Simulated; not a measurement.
**Fields on a plane of LiZnPS4 (space group I-4)**

```yaml
crystal:
  lattice:
    - [-2.86473, 2.86473, 4.43847]
    - [2.86473, -2.86473, 4.43847]
    - [2.86473, 2.86473, -4.43847]
  atoms:
    - { symbol: Li, position: [0.50000, 0.50000, 0.00000] }
    - { symbol: Zn, position: [0.00000, 0.00000, 0.00000] }
    - { symbol: P, position: [0.25000, 0.75000, 0.50000] }
    - { symbol: S, position: [0.92211, 0.86238, 0.51402] }
    - { symbol: S, position: [0.13762, 0.65163, 0.05973] }
    - { symbol: S, position: [0.34837, 0.40809, 0.48598] }
    - { symbol: S, position: [0.59191, 0.07789, 0.94027] }
```

The slice is a (100) plane (indices of the conventional cell) through the point (0.138, 0.652, 0.060) (fractional), spanned by u = [101] and v = [110] in vectors of this cell: u (5.73 Å) and v (8.88 Å, at 90° to u). It covers one period; positions are fractions (u, v).

Atoms on it: S at (0.00, 0.00); S at (0.44, 0.77), 0.1 Å off the plane. Other atoms lie within 1 Å of the plane.

Method: PBEsol (plane waves to 420 eV, PAW, scalar-relativistic). k mesh 8×8×8. Inside the PAW spheres the values are not all-electron values, and peaks at nuclei hang on which shells count as valence. LiZnPS4 was relaxed with its symmetry unable to fall.

```
v \ u   0.00  0.15  0.31  0.46   0.62  0.77   0.92
-----  -----  ----  ----  ----  -----  ----  -----
0.90       x   0.2   1.6   2.5    6.6   6.9  <-1.0
0.75     6.4   5.2     x     x  <-1.0   6.1    6.5
0.60   <-1.0   4.8   5.9   5.8    5.1   4.2  <-1.0
0.45       x   4.9   7.2   6.8    5.9   2.7      x
0.30     6.9   7.2   4.4     x      x   5.0    6.5
0.15     4.7   6.1   5.6   1.8    2.3   2.5    4.4
0.00       x     x   5.1   6.4    6.3   4.2      x
```

Values: electrostatic potential energy of an electron, from the cell's mean, in eV. Points within 0.9 Å of a nucleus are blanked (x), as the pseudised field means little there. Values under -1 eV are set to -1. The zero, the cell's mean, hangs on the PAW cores.

```
v \ u  0.00  0.15  0.31  0.46  0.62  0.77  0.92
-----  ----  ----  ----  ----  ----  ----  ----
0.90   0.86  0.48  0.45  0.76  0.37  0.23  0.90
0.80   0.12  0.17  0.73     x  0.90  0.04  0.11
0.70   0.05  0.11  0.81  0.85  0.83  0.04  0.10
0.60   0.78  0.16  0.21  0.48  0.07  0.70  0.89
0.50   0.67  0.69  0.02  0.02  0.04  0.75  0.70
0.40   0.91  0.50  0.16  0.85  0.49  0.15  0.85
0.30   0.10  0.02  0.80  0.81  0.78  0.20  0.06
0.20   0.14  0.05  0.49  0.79  0.88  0.25  0.09
0.10   0.87  0.82  0.04  0.22  0.22  0.19  0.80
0.00      x  0.77  0.12  0.03  0.03  0.59  0.57
```

Values: electron localisation function (ELF). Points within 0.4 Å of a nucleus are blanked (x), as the pseudised field means little there.
